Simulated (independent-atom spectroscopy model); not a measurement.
**Electron backscattering and penetration of RbFeCuF₆**

Material: RbFeCuF₆, density 3.706 g/cm³ (from a DFT-relaxed cell). Monte Carlo simulation with 6000 electron tracks, free-atom Dirac elastic cross sections and the Joy-Luo stopping power; no straggling, secondaries or channelling.

Beam tilt 30° from the normal.

```
beam (keV)  backscatter coefficient  mean exit energy / beam energy  depth holding 99 % of tracks (nm)  median deposition depth (nm)  radius holding 90 % of exits (nm)
        10                     0.28                            0.68                                750                           240                                450
        20                     0.28                            0.68                               2400                           780                               1500
        50                     0.29                            0.67                              11000                          3600                               7300
```

Run: 1.8 s of CPU time on 1 thread of Intel(R) Xeon(R) Processor @ 2.60GHz (shared host), peak memory 0.87 GiB.
